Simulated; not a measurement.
An input:

Input:
```yaml
crystal:
  lattice:
    - [4.5319094476, 0.0, 0.0]
    - [0.0, 4.5319517006, 0.0]
    - [-0.0160379221, 0.0, 6.4668212439]
  atoms:
    - { symbol: Bi, position: [0.7505533199, 0.75, 0.7779726911] }
    - { symbol: Bi, position: [0.2494466801, 0.25, 0.2220273089] }
    - { symbol: Bi, position: [0.7495530081, 0.75, 0.2779756075] }
    - { symbol: Bi, position: [0.2504469919, 0.25, 0.7220243925] }
kpoints:
  mp_grid: { grid: [9, 9, 7] }
basis: { xc_grid: 2 }
hamiltonian:
  xc: pbesol
  pseudopotentials: { kind: paw }
scf:
  occupations: { method: gaussian, width: 0.1 }
relax:
  f_tol: 0.01
  max_steps: 60
  cell: { stress_tol: 0.008 }
output: { eigenvalues: true }
```

Q: How many symmetry operations and irreducible k-points will the run report?

A: 4 operations, 160 of 567 k-points.

Q: With a cutoff of 420 eV, how many plane waves at Γ?

A: 2585.

It took very roughly 2.7 core-minutes on shared server cores.

Space group P4/nmm. The workflow started from a Materials Project entry (that database holds measured and hypothetical structures alike); the Crystallography Open Database copy checked does not list it. It is not the phase usual at ambient conditions (space group No. 166). The PBEsol relaxation kept the symmetry of its start; its stability against distortions is not shown here. Point labels and valley counts follow the cell and symmetry of the run, lower than the named group. Spin–orbit coupling is left out wherever it is not named.

Potentials: the later of the program's two PAW sets.

The program is a plane-wave DFT code.
